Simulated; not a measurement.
In PBE (plane waves, PAW), BeSO₄ in the tetragonal phase (I-4; S on 2a, Be on 2c, O on 8g) relaxes to a = 4.605 Å, c = 6.978 Å. S has 4 nearest neighbours from 1.49 Å (tetrahedral); Be has 4 nearest neighbours from 1.63 Å (tetrahedral); O has 2 nearest neighbours from 1.49 Å (bent). Its formation energy from the elements is -1.80 eV/atom, with no fitted shifts.

The Kohn–Sham gap is 6.90 eV (indirect). The valence maximum lies at N and the conduction minimum at Γ. Electrons at the band edge weigh 0.62 mₑ (isotropic).

An equation-of-state fit gives a bulk modulus of 31.5 GPa.

The workflow started from an entry of the Crystallography Open Database (COD). Whether it is the stable phase at ambient conditions was not checked. The cell was relaxed with PBE under the symmetry of its start; its stability against distortions is not shown here. The references are the lowest solids computed at this level, not always the standard phases (solids in place of the gases).

Potentials: the later of the program's two PAW sets.
